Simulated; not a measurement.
A starting guess for PtW:

```xyz
2
Lattice="2.7683 0.0000 0.0000 0.0000 2.7683 0.0000 0.0000 0.0000 3.8367" Properties=species:S:1:pos:R:3 pbc="T T T"
Pt     0.0000     0.0000     0.0000
W      1.3842     1.3842     1.9183
```

Problem. What pressure does DFT-PBEsol with PAW potentials find here?

Solution. 10.7 GPa.

Problem. Cell and atoms are relaxed under the start's symmetry. What changes?

Solution. The volume grows by 2.7 % and the energy changes by -74 meV/atom; space group P4/mmm. Structure at the end of this first relaxation, on a coarse k-mesh:
```xyz
2
Lattice="2.7156 0.0000 0.0000 0.0000 2.7156 0.0000 0.0000 0.0000 4.0954" Properties=species:S:1:pos:R:3 pbc="T T T"
Pt     0.0000     0.0000     0.0000
W      1.3578     1.3578     2.0477
```

The start of the workflow was typed in or built on a structure type; neither database checked (COD, Materials Project) lists it. Whether it is the stable phase at ambient conditions was not checked. The cell was relaxed with PBEsol under the symmetry of its start; whether a distortion lowers the energy is not shown. No spin polarisation was allowed. Scalar-relativistic: spin–orbit coupling is off unless named, which matters more the heavier the elements.

Potentials: the earlier of the program's two PAW sets. The files were generated under PBE; for other functionals the program regenerates the frozen cores, and for LDA and PBEsol the local potential too.
